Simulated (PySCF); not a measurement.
**What different calculations give for Cl2Sr (SMILES [Cl][Sr][Cl])**

| quantity | value | level | conditions |
|---|---|---|---|
| dipole moment | 5.06 D | B3LYP/def2-TZVPD, PySCF | [1] |
| dipole moment | 4.91 D | PBE/def2-TZVPD, PySCF | [1] |
| dipole moment | 5.02 D | PBE0/def2-TZVPD, PySCF | [2] |
| dipole moment | 5.02 D | r2SCAN/def2-TZVPD, PySCF | [2] |
| highest occupied level | -7.65 eV | B3LYP/def2-TZVPD, PySCF | [1] |
| highest occupied level | -6.60 eV | PBE/def2-TZVPD, PySCF | [1] |
| highest occupied level | -7.92 eV | PBE0/def2-TZVPD, PySCF | [2] |
| highest occupied level | -6.89 eV | r2SCAN/def2-TZVPD, PySCF | [2] |
| mean static polarisability | 63.2 bohr³ | B3LYP/def2-TZVPD, PySCF | [1] |
| mean static polarisability | 66.8 bohr³ | PBE/def2-TZVPD, PySCF | [1] |
| mean static polarisability | 61.1 bohr³ | PBE0/def2-TZVPD, PySCF | [2] |
| mean static polarisability | 62.2 bohr³ | r2SCAN/def2-TZVPD, PySCF | [2] |
| orbital gap | 5.14 eV | B3LYP/def2-TZVPD, PySCF | [1] |
| orbital gap | 3.77 eV | PBE/def2-TZVPD, PySCF | [1] |
| orbital gap | 5.76 eV | PBE0/def2-TZVPD, PySCF | [2] |
| orbital gap | 4.78 eV | r2SCAN/def2-TZVPD, PySCF | [2] |

[1] gas phase, geometry B3LYP-D3(BJ)/def2-TZVP. [2] gas phase, geometry PBE0-D3(BJ)/def2-TZVP.

Each value carries the errors of the level beside it; levels differ from row to row.
